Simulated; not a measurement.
hypothetical GaN (CsCl type)

```
GaN
1.0
    2.70307     0.00000     0.00000
    0.00000     2.70307     0.00000
    0.00000     0.00000     2.70307
Ga N
1 1
Direct
  0.00000   0.00000   0.00000
  0.50000   0.50000   0.50000
```

The slice is a {100} plane (indices of the conventional cell) through the point (0.000, 0.000, 0.000) (fractional), spanned by u = [100] and v = [010] in vectors of this cell: u (2.70 Å) and v (2.70 Å, at 90° to u). It covers one period; positions are fractions (u, v).

Level of theory: PBEsol (plane waves to 420 eV, PAW, scalar-relativistic). k mesh 17×17×17. Near the nuclei the fields are pseudised (PAW); where an atom keeps semicore shells as valence, they peak there. GaN was placed on the CsCl prototype; in this space group it isn't among the measured cells at hand, so it is a hypothetical phase, unless it forms under other conditions; the measured ambient cells at hand have space group No. 186 or 216. GaN was relaxed with its symmetry unable to fall.

Q: Predict the map of the valence electron density on the slice.

A: 
```
v \ u  0.00  0.15  0.30  0.45  0.60  0.75  0.90
-----  ----  ----  ----  ----  ----  ----  ----
0.90    1.4   0.7  -0.3  -0.7  -0.6  -0.1   1.0
0.75    0.1  -0.2  -0.5  -0.7  -0.7  -0.4  -0.1
0.60   -0.6  -0.6  -0.7  -0.7  -0.7  -0.7  -0.6
0.45   -0.7  -0.7  -0.7  -0.7  -0.7  -0.7  -0.7
0.30   -0.2  -0.4  -0.6  -0.7  -0.7  -0.5  -0.3
0.15    1.0   0.4  -0.4  -0.7  -0.6  -0.2   0.7
0.00    1.7   1.0  -0.2  -0.7  -0.6   0.1   1.4
```

Values: log₁₀ of the valence density in e/Å³. The scale is logarithmic, as a density can span decades between atoms and voids.
